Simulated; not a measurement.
The relaxed structure here is a generated cell of Au: the first start was made by placing the elements on the sites of a structure type, and the end was not matched to a known phase here, so it may be hypothetical. Known forms of Au include space group No. 225.

A relaxed structure of Au. Space group Fd-3m (No. 227), diamond type. Calculation: PBEsol (plane waves to 420 eV, PAW, scalar-relativistic).

```xyz
2
Lattice="0.0000 3.0123 3.0123 3.0123 0.0000 3.0123 3.0123 3.0123 0.0000" Properties=species:S:1:pos:R:3 pbc="T T T"
Au     4.5185     4.5185     4.5185
Au     3.0123     3.0123     3.0123
```

```yaml
volume_per_atom: 27.33 Å³
band_gap: zero (metallic)
Density of states at the Fermi level: about 0.39 states/eV/atom (0.05 eV Fermi–Dirac broadening, 13×13×13 k-mesh)
shortest_distances: Au–Au 2.61 Å
k-mesh: 13×13×13
```

No spin polarisation in the result.

The run could not lower the symmetry of its start; a shaken copy of this end point relaxes with PBEsol to Fm-3m (No. 225), 0.94 eV/atom lower.
